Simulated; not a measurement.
A starting guess for SnC:

```
CELL_PARAMETERS angstrom
      3.07935     0.00000     0.00000
      0.00000     3.07935     0.00000
      0.00000     0.00000     3.07935
ATOMIC_POSITIONS crystal
  Sn 0.00000 0.00000 0.00000
  C  0.50000 0.50000 0.50000
```

Question: What pressure does DFT-PBE with PAW potentials find here?

Answer: 3.1 GPa.

Question: Cell and atoms are relaxed under the start's symmetry. What changes?

Answer: The volume grows by 2.8 % and the energy changes by -4 meV/atom; space group Pm-3m. Structure at the end of this first relaxation, on a coarse k-mesh:
```
CELL_PARAMETERS angstrom
      3.10823     0.00000     0.00000
      0.00000     3.10823     0.00000
      0.00000     0.00000     3.10823
ATOMIC_POSITIONS crystal
  Sn 0.00000 0.00000 0.00000
  C  0.50000 0.50000 0.50000
```

A made-up cell: these elements were put on the sites of a structure type; neither database checked (COD, Materials Project) lists it. Whether it is the stable phase at ambient conditions was not checked. The PBE relaxation kept the symmetry of its start; its stability against distortions is not shown here. Spin–orbit coupling is left out wherever it is not named.

Potentials: the earlier of the program's two PAW sets.
